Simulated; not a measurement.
Ge$_{3}$N$_{4}$:
```
Ge3N4
1.0
    0.00000     4.10772     4.10772
    4.10772     0.00000     4.10772
    4.10772     4.10772     0.00000
Ge N
6 8
Direct
  0.62500   0.62500   0.62500
  0.12500   0.62500   0.62500
  0.62500   0.12500   0.62500
  0.62500   0.62500   0.12500
  0.25000   0.25000   0.25000
  0.00000   0.00000   0.00000
  0.86690   0.86690   0.86690
  0.39930   0.86690   0.86690
  0.86690   0.39930   0.86690
  0.86690   0.86690   0.39930
  0.38310   0.38310   0.38310
  0.85070   0.38310   0.38310
  0.38310   0.85070   0.38310
  0.38310   0.38310   0.85070
```

The unnamed program at the r²SCAN level (PAW) gives a gap of 2.68 eV without spin–orbit coupling, maximum on the K–Γ line, 26 % of the way from K, minimum at Γ.

Q: What happens when spin–orbit coupling is switched on?

A: The gap drops by 0.02 eV, to 2.66 eV; maximum on the K–Γ line, 26 % of the way from K, minimum at Γ.

Q: Give the electron effective mass with spin–orbit coupling.

A: 0.39 mₑ (isotropic).

Q: Give the hole effective mass with spin–orbit coupling.

A: 0.39, 2.4, 3.1 mₑ (principal values).

Space group Fd-3m. Symmetry was held in the r²SCAN relaxation.

Potentials: the later of the program's two PAW sets.
